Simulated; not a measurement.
A starting guess for Os:

```xyz
2
Lattice="0.0000 2.8158 2.8158 2.8158 0.0000 2.8158 2.8158 2.8158 0.0000" Properties=species:S:1:pos:R:3 pbc="T T T"
Os     0.0000     0.0000     0.0000
Os     1.4079     1.4079     1.4079
```

What pressure does the unnamed program at the PBEsol level (PAW) find here?

-13.3 GPa.

Cell and atoms are relaxed under the start's symmetry. What changes?

The volume shrinks by 6.8 % and the energy changes by -67 meV/atom; space group Fd-3m. Structure at the end of this first relaxation, on a coarse k-mesh:
```xyz
2
Lattice="0.0000 2.7508 2.7508 2.7508 0.0000 2.7508 2.7508 2.7508 0.0000" Properties=species:S:1:pos:R:3 pbc="T T T"
Os     0.0000     0.0000     0.0000
Os     1.3754     1.3754     1.3754
```

The start of the workflow was typed in or built on a structure type; neither database checked (COD, Materials Project) lists it. It is not the phase usual at ambient conditions (space group No. 194). Symmetry was held in the PBEsol relaxation; its stability against distortions is not shown here. The run is not spin-polarised. Scalar-relativistic: spin–orbit coupling is off unless named, which matters more the heavier the elements.

Potentials: the earlier of the program's two PAW sets. The files were generated under PBE; for other functionals the program regenerates the frozen cores, and for LDA and PBEsol the local potential too.
